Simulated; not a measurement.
LiNbO$_{3}$:
```xyz
10
Lattice="2.5913 1.4961 4.5494 -2.5913 1.4961 4.5494 0.0000 -2.9921 4.5494" Properties=species:S:1:pos:R:3 pbc="T T T"
Li     0.0000     0.0000    10.2361
Li     0.0000     0.0000     3.4120
Nb     0.0000     0.0000     0.0000
Nb     0.0000     0.0000     6.8241
O     -0.6241     1.4961     7.9614
O      0.6241    -1.4961     5.6867
O     -0.9836    -1.2885     7.9614
O      0.9836     1.2885     5.6867
O      1.6077    -0.2076     7.9614
O     -1.6077     0.2076     5.6867
```

Tensor components refer to the Cartesian frame of this cell.

**Question.** Give the high-frequency dielectric tensor and the Born effective charge tensors of the independent atoms from DFPT, DFT-PBEsol with PAW potentials.

**Answer.** 
ε∞:
```
6.14  0.00  0.00
0.00  6.14  0.00
0.00  0.00  6.85
```
Z* of atom 1 (Li), rows: field, columns: displacement, in e:
```
1.15  0.00  0.00
0.00  1.15  0.00
0.00  0.00  1.10
```
Z* of atom 3 (Nb), rows: field, columns: displacement, in e:
```
 8.33  -2.06   0.00
 2.06   8.33   0.00
 0.00   0.00   9.20
```
Z* of atom 5 (O), rows: field, columns: displacement, in e:
```
-1.78   0.00   0.00
 0.00  -4.54  -2.37
 0.00  -2.49  -3.44
```

Space group R-3c. The workflow started from a Materials Project entry (that database holds measured and hypothetical structures alike); the Crystallography Open Database files this formula in space group No. 167, but the cells were not matched. It is not the phase usual at ambient conditions (space group No. 161). Symmetry was held in the PBEsol relaxation; whether a distortion lowers the energy is not shown. The run is not spin-polarised. Spin–orbit coupling is left out wherever it is not named.

Potentials: the earlier of the program's two PAW sets. The files were generated under PBE; for other functionals the program regenerates the frozen cores, and for LDA and PBEsol the local potential too.
